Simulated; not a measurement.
KYTe2:
```cif
data_K3Te6Y3
_chemical_formula_sum 'K3 Y3 Te6'
_space_group_name_H-M_alt 'R-3m :H'
_space_group_IT_number 166
_space_group_name_Hall '-R 3 2"'
_cell_length_a 4.49797
_cell_length_b 4.49797
_cell_length_c 24.72478
_cell_angle_alpha 90.000
_cell_angle_beta 90.000
_cell_angle_gamma 120.000
loop_
_atom_site_label
_atom_site_type_symbol
_atom_site_symmetry_multiplicity
_atom_site_Wyckoff_symbol
_atom_site_fract_x
_atom_site_fract_y
_atom_site_fract_z
_atom_site_occupancy
K1 K 3 b 0.00000 0.00000 0.50000 1
Y1 Y 3 a 0.00000 0.00000 0.00000 1
Te1 Te 6 c 0.00000 0.00000 0.26388 1
```
(The calculation used a cell of 4 atoms; values per cell refer to that cell.)

Relaxed with PBE.

### Question
Which orbitals make up the states near the band edges at the PBE level (PAW)?

### Answer
Top 1 eV of the valence band: Te 5p 90 %, Y 4d 6 %. Bottom 1 eV of the conduction band: Y 4d 81 %, Te 5p 8 %, outside the projected shells 6 %. Projections are on Löwdin-orthogonalised atomic valence shells; empty p or d shells of many metals are not among them.

### Question
Tabulate the density of states.

### Answer
States/eV per cell of 4 atoms, in 0.25 eV bins, energy from the valence-band maximum.

```csv
E (eV),total,Te 5p,Y 4d,K 4s
-7.85,0.00,0.00,0.00,0.00
-7.60,0.00,0.00,0.00,0.00
-7.35,0.00,0.00,0.00,0.00
-7.10,0.00,0.00,0.00,0.00
-6.85,0.00,0.00,0.00,0.00
-6.60,0.00,0.00,0.00,0.00
-6.35,0.00,0.00,0.00,0.00
-6.10,0.00,0.00,0.00,0.00
-5.85,0.00,0.00,0.00,0.00
-5.60,0.00,0.00,0.00,0.00
-5.35,0.00,0.00,0.00,0.00
-5.10,0.00,0.00,0.00,0.00
-4.85,0.00,0.00,0.00,0.00
-4.60,0.00,0.00,0.00,0.00
-4.35,0.00,0.00,0.00,0.00
-4.10,0.00,0.00,0.00,0.00
-3.85,0.00,0.00,0.00,0.00
-3.60,0.00,0.00,0.00,0.00
-3.35,0.09,0.06,0.01,0.00
-3.10,1.79,1.19,0.24,0.05
-2.85,3.82,2.64,0.41,0.09
-2.60,2.52,1.79,0.26,0.07
-2.35,6.08,4.96,0.67,0.23
-2.10,1.70,1.26,0.32,0.05
-1.85,3.68,2.82,0.62,0.10
-1.60,7.39,5.62,1.52,0.06
-1.35,7.63,5.89,1.52,0.03
-1.10,5.21,4.59,0.39,0.04
-0.85,4.00,3.59,0.26,0.04
-0.60,2.50,2.28,0.13,0.03
-0.35,1.27,1.16,0.08,0.00
-0.10,0.33,0.31,0.01,0.00
0.15,0.00,0.00,0.00,0.00
0.40,0.00,0.00,0.00,0.00
0.65,0.00,0.00,0.00,0.00
0.90,0.00,0.00,0.00,0.00
1.15,0.00,0.00,0.00,0.00
1.40,0.35,0.03,0.27,0.01
1.65,1.61,0.14,1.27,0.04
1.90,2.29,0.20,1.82,0.05
2.15,3.16,0.24,2.60,0.06
2.40,2.52,0.19,2.05,0.09
2.65,2.57,0.27,1.94,0.16
2.90,3.72,0.36,2.89,0.16
3.15,7.85,0.35,6.53,0.21
3.40,1.71,0.21,0.86,0.30
3.65,2.69,0.32,1.34,0.44
3.90,5.70,0.80,2.49,0.62
4.15,4.57,0.71,1.81,0.38
4.40,4.34,0.63,1.51,0.31
4.65,4.64,0.49,0.89,0.33
```

The workflow started from a Materials Project entry (that database holds measured and hypothetical structures alike); the Crystallography Open Database copy checked does not list it. Its standing as an ambient phase is unchecked. Symmetry was held in the PBE relaxation; its stability against distortions is not shown here. The run is not spin-polarised. Spin–orbit coupling is left out wherever it is not named.

Potentials: the later of the program's two PAW sets.
